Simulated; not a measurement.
CaTiO$_{3}$:
Space group Pnma (No. 62); a = 5.438 Å, b = 7.592 Å, c = 5.336 Å, α = 90.00°, β = 90.00°, γ = 90.00°

```
atom  site  symmetry       x       y       z
----  ----  --------  ------  ------  ------
Ca      4c       .m.  0.4558  0.2500  0.4905
Ti      4b        -1  0.0000  0.0000  0.5000
O       4c       .m.  0.0201  0.2500  0.5792
O       8d         1  0.2093  0.0416  0.2086
```

Relaxed at zero pressure with PBEsol in a plane-wave PAW code.

Q: The volume is lowered by 3 % and shape and atoms relax at that volume. What pressure results, and how do the axes share the change?

A: 6.0 GPa; a -1.0 %, b -1.0 %, c -1.0 %; the energy rises by 6 meV/atom.

Q: The gap sampled on the k-mesh is 2.43 eV before. And after?

A: 2.47 eV.

Q: Give the new structure.

A: 
Space group Pnma (No. 62); a = 5.384 Å, b = 7.516 Å, c = 5.280 Å, α = β = γ = 90.00°

```csv
atom,site,symmetry,x,y,z
Ca,4c,.m.,0.4544,0.2500,0.4903
Ti,4b,-1,0.0000,0.0000,0.5000
O,4c,.m.,0.0202,0.2500,0.5813
O,8d,1,0.2075,0.0426,0.2065
```

The phase is kept; no other phase was compared at this pressure.

The workflow started from a Materials Project entry (that database holds measured and hypothetical structures alike); the Crystallography Open Database files this formula in space group No. 62, but the cells were not matched. Its standing as an ambient phase is unchecked. The cell was relaxed with PBEsol under the symmetry of its start; whether a distortion lowers the energy is not shown. No spin polarisation was allowed.

Potentials: the earlier of the program's two PAW sets. The files were generated under PBE; for other functionals the program regenerates the frozen cores, and for LDA and PBEsol the local potential too.
